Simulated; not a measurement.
Input file for the program:

Input:
```yaml
crystal:
  lattice:
    - [1.5316, -6.6742, 0.0]
    - [1.5316, 6.6742, 0.0]
    - [0.0, 0.0, 2.9588]
  atoms:
    - { symbol: Si, position: [0.69871, 0.30129, 0.25] }
    - { symbol: Si, position: [0.30129, 0.69871, 0.75] }
    - { symbol: B, position: [0.46636, 0.53364, 0.75] }
    - { symbol: B, position: [0.53364, 0.46636, 0.25] }
    - { symbol: Ti, position: [0.08953, 0.91047, 0.75] }
    - { symbol: Ti, position: [0.91047, 0.08953, 0.25] }
kpoints:
  mp_grid: { grid: [8, 8, 8] }
basis: { xc_grid: 2 }
hamiltonian:
  xc: pbesol
  pseudopotentials: { kind: paw }
scf:
  occupations: { method: gaussian, width: 0.05 }
relax:
  f_tol: 0.02
  max_steps: 150
  cell: {}
output: { eigenvalues: true }
```

Output (shortened):

```
basis.fft_grid_basis auto: the FFT boxes are laid along the combinations [[1, 1, 0], [0, 1, 0], [0, 0, 1]] of the cell's own vectors, 3.063, 6.848 and 2.959 Å …
Pseudopotential: Si, paw, valence charge 4
Pseudopotential: B, paw, valence charge 3
Pseudopotential: Ti, paw, valence charge 12
Functional definition: PBEsol
Crystal: 6 atoms, lattice volume = 60.491 Å³
Basis set: ecut = 420 eV, 1167 PW (Γ), FFT grids on a1+a2, a2, a3, exchange–correlation on 48×96×40 points (8 copies of the dense FFT grid, shifted against one another)
Bands: 25, of which v1, the nominal top of the filled ones, is band 19 counted from 1 (18 counted from 0)
Symmetry: 8 space group operations
Space group: Cmcm (ITA 63), of the structure as read, at distance tolerance 3.9e-5 Å
k-points: 105 of 512
SCF 1 converged in 6 iterations: F = -6500.121576 eV  dr2 = 6.93e-8
relax step   1: F+E_penalty+E_count = -6500.12157596 eV  Δ(F+E_penalty+E_count) = +0.000e0 eV  max|allowed force component| = 1.392e0 eV/Å  Δτ_max = 0.0000 Å  P = +20.357 GPa  Ω = 60.491 Å³  (6 SCF iters, dr2 threshold 1.00e-7 eV, accepted)
Crystal: 6 atoms, lattice volume = 63.901 Å³
Basis set: ecut = 420 eV, 1249 PW (Γ), FFT grids on a1+a2, a2, a3, exchange–correlation on 48×96×40 points (8 copies of the dense FFT grid, shifted against one another)
SCF 2 converged in 6 iterations: F = -6500.650823 eV  dr2 = 2.00e-7
relax step   2: F+E_penalty+E_count = -6500.65082281 eV  Δ(F+E_penalty+E_count) = -5.292e-1 eV  max|allowed force component| = 2.639e-1 eV/Å  Δτ_max = 0.0411 Å  P = +5.697 GPa  Ω = 63.901 Å³  energy of the carried Pulay correction = -2.121e-3 eV  (6 SCF …
Crystal: 6 atoms, lattice volume = 65.354 Å³
Basis set: ecut = 420 eV, 1275 PW (Γ), FFT grids on a1+a2, a2, a3, exchange–correlation on 48×96×40 points (8 copies of the dense FFT grid, shifted against one another)
SCF 3 converged in 6 iterations: F = -6500.702128 eV  dr2 = 1.29e-8
relax step   3: F+E_penalty+E_count = -6500.70212829 eV  Δ(F+E_penalty+E_count) = -5.131e-2 eV  max|allowed force component| = 9.470e-2 eV/Å  Δτ_max = 0.0131 Å  P = +0.868 GPa  Ω = 65.354 Å³  energy of the carried Pulay correction = -2.990e-3 eV  (6 SCF …
Crystal: 6 atoms, lattice volume = 65.631 Å³
Basis set: ecut = 420 eV, 1291 PW (Γ), FFT grids on a1+a2, a2, a3, exchange–correlation on 48×96×40 points (8 copies of the dense FFT grid, shifted against one another)
SCF 4 converged in 6 iterations: F = -6500.703693 eV  dr2 = 2.06e-9
relax step   4: F+E_penalty+E_count = -6500.70369279 eV  Δ(F+E_penalty+E_count) = -1.565e-3 eV  max|allowed force component| = 6.564e-2 eV/Å  Δτ_max = 0.0044 Å  P = +0.007 GPa  Ω = 65.631 Å³  energy of the carried Pulay correction = -3.154e-3 eV  (6 SCF …
Crystal: 6 atoms, lattice volume = 65.642 Å³
SCF 5 converged in 6 iterations: F = -6500.703945 eV  dr2 = 1.97e-10
relax step   5: F+E_penalty+E_count = -6500.70394475 eV  Δ(F+E_penalty+E_count) = -2.520e-4 eV  max|allowed force component| = 2.279e-2 eV/Å  Δτ_max = 0.0053 Å  P = +0.089 GPa  Ω = 65.642 Å³  energy of the carried Pulay correction = -3.160e-3 eV  (6 SCF …
Crystal: 6 atoms, lattice volume = 65.664 Å³
SCF 6 converged in 6 iterations: F = -6500.703987 eV  dr2 = 1.98e-11
relax step   6: F+E_penalty+E_count = -6500.70398748 eV  Δ(F+E_penalty+E_count) = -4.273e-5 eV  max|allowed force component| = 2.585e-3 eV/Å  Δτ_max = 0.0012 Å  P = -0.014 GPa  Ω = 65.664 Å³  energy of the carried Pulay correction = -3.173e-3 eV  (6 SCF …
Crystal: 6 atoms, lattice volume = 65.664 Å³
Basis set: ecut = 420 eV, 1291 PW (Γ), FFT grids on a1+a2, a2, a3, exchange–correlation on 48×96×48 points (8 copies of the dense FFT grid, shifted against one another)
SCF 7 converged in 6 iterations: F = -6500.710951 eV  dr2 = 2.05e-12
relax step   7: F+E_penalty+E_count = -6500.71095136 eV  Δ(F+E_penalty+E_count) = -6.964e-3 eV  max|allowed force component| = 2.499e-3 eV/Å  Δτ_max = 0.0000 Å  P = +0.150 GPa  Ω = 65.664 Å³  stress off target by 3.01e-1 GPa  SCF on the basis re-selected at …
Crystal: 6 atoms, lattice volume = 65.713 Å³
SCF 8 converged in 6 iterations: F = -6500.710979 eV  dr2 = 1.76e-11
relax step   8: F+E_penalty+E_count = -6500.71097851 eV  Δ(F+E_penalty+E_count) = -2.715e-5 eV  max|allowed force component| = 9.376e-4 eV/Å  Δτ_max = 0.0003 Å  P = +0.007 GPa  Ω = 65.713 Å³  energy of the carried Pulay correction = -3.067e-5 eV  (6 SCF …
Crystal: 6 atoms, lattice volume = 65.713 Å³
SCF 9 converged in 7 iterations: F = -6500.711009 eV  dr2 = 2.05e-15
relax step   9: F+E_penalty+E_count = -6500.71100929 eV  Δ(F+E_penalty+E_count) = -3.078e-5 eV  max|allowed force component| = 9.419e-4 eV/Å  Δτ_max = 0.0000 Å  P = +0.007 GPa  Ω = 65.713 Å³  stress off target by 1.77e-2 GPa  SCF on the basis re-selected at …
SCF converged after 7 iterations
Stability not checked: this state was not tested for a lower state beside it, because too few of the mixer's solves of this state at the end of the SCF gave a …
Free energy (F): -6500.711009 eV
Harris-Foulkes:  -6500.711009 eV  (|F-HF|=9.09e-13)
Internal energy: -6500.708225 eV  (E = F + TS)
E sigma→0 (E₀):  -6500.709617 eV
Entropy (-TS):   -0.002784 eV (-0.464 meV/atom)
Fermi energy:    13.851863 eV
--- Per-component energies (eV) ---
  E_band       = -188.656644
  E_kinetic    = 737.876396
  E_local      = -2045.158273  (includes V_loc(G=0)·N_el)
  E_nonlocal   = 89.842604
  E_hartree    = 902.303961
  E_xc         = -375.290578
  E_vxc        = -424.227801  (∫ρ·V_xc dr)
  E_paw        = -3193.811379  (= ΣΔE_a)
  E_vpaw       = -351.597735  (= ΣTr[D̂ρ^β])
  E_aug_tail   = 0.000241  (compensation charges beyond the density's cutoff)
  E_ewald      = -2616.842507
  E_core_change = 0.371312  (= ΣΔE_core)
  E_smearing   = -0.002784  (= −TS)
  E_closure    =  0.000000  (closes the sum)
  Σ components = -6500.711009   (vs F -6500.711009, Δ=0.00e0)
--- Forces (eV/Å), atoms counted from 1 ---
  atom   1  Si     0.00000000     0.00051921     0.00000000
  atom   2  Si     0.00000000    -0.00051921     0.00000000
  atom   3  B      0.00000000     0.00006843     0.00000000
  atom   4  B      0.00000000    -0.00006843     0.00000000
  atom   5  Ti     0.00000000     0.00094193     0.00000000
  atom   6  Ti     0.00000000    -0.00094193     0.00000000
  max |Σ_I F_I| component: 0.00e0 eV/Å
--- Stress (GPa, compression-positive) ---
       -0.005962       0.000000       0.000000
        0.000000       0.010450       0.000000
        0.000000       0.000000       0.017698
  P = ⅓ Tr σ = 0.0074 GPa (0.074 kbar)
--- Band table (eV; the first three rows and the last of 105) ---
  k-point 0: bands = ["-42.1542", "-42.1049", "-18.7311", "-18.5789", "-18.5212", "-18.4355", "-18.4215", "-18.3517", "0.8222", "3.3999", "4.8248", "10.7455", "11.1071", "11.2562", "12.0233", "12.3806", "12.3961", "12.6767", "14.0456", "15.8560", "15.8747", …
  k-point 1: bands = ["-42.1483", "-42.1027", "-18.7197", "-18.5718", "-18.5185", "-18.4991", "-18.4031", "-18.3918", "1.0676", "3.5786", "5.0588", "10.0725", "10.7882", "11.1679", "12.0241", "12.2644", "12.4673", "12.7289", "13.8560", "15.1444", "15.3348", …
  k-point 2: bands = ["-42.1333", "-42.0983", "-18.6990", "-18.6035", "-18.5537", "-18.5129", "-18.4766", "-18.4108", "1.7880", "4.1076", "5.6984", "8.3048", "10.0389", "10.7004", "11.3036", "12.3829", "12.4708", "12.6898", "14.7194", "14.8171", "14.8708", …
  k-point 104: bands = ["-42.1020", "-42.1020", "-18.7371", "-18.7371", "-18.5166", "-18.5166", "-18.4797", "-18.4797", "4.9305", "4.9305", "5.1913", "5.1913", "9.9346", "9.9346", "11.5121", "11.5121", "11.8074", "11.8074", "14.5688", "14.5688", "15.6754", …
--- Relaxed structure (7 steps of the walk, 7 accepted, 2 SCFs on fresh bases) ---
  F+E_penalty+E_count = -6500.71100929 eV   max|allowed force component| = 9.419e-4 eV/Å   (the final SCF, on the basis selected at the relaxed cell)
  cell:  # Å, volume = 65.7127 Å³
    - [1.644335459550021, -6.580639471571704, -4.524744489742623e-18]
    - [1.644335459550021, 6.580639471571704, 4.524744489742623e-18]
    - [0.0, 2.0059054263058455e-18, 3.0364123442529323]
  atoms:
    - { symbol: Si, position: [0.7015111877633964, 0.2984888122366036, 0.25000000000000006] }
    - { symbol: Si, position: [0.2984888122366036, 0.7015111877633964, 0.7500000000000001] }
    - { symbol: B, position: [0.46825625002064597, 0.531743749979354, 0.7500000000000001] }
    - { symbol: B, position: [0.531743749979354, 0.46825625002064597, 0.25000000000000006] }
    - { symbol: Ti, position: [0.09329123769176623, 0.9067087623082337, 0.7500000000000001] }
    - { symbol: Ti, position: [0.9067087623082337, 0.09329123769176623, 0.25000000000000006] }
```

Cost: roughly 120 core-seconds on shared cores.

The start of the workflow was typed in or built on a structure type; neither database checked (COD, Materials Project) lists it. Its standing as an ambient phase is unchecked. Symmetry was held in the PBEsol relaxation; whether a distortion lowers the energy is not shown. The run is not spin-polarised.

Potentials: the later of the program's two PAW sets.

The program is a plane-wave DFT code.
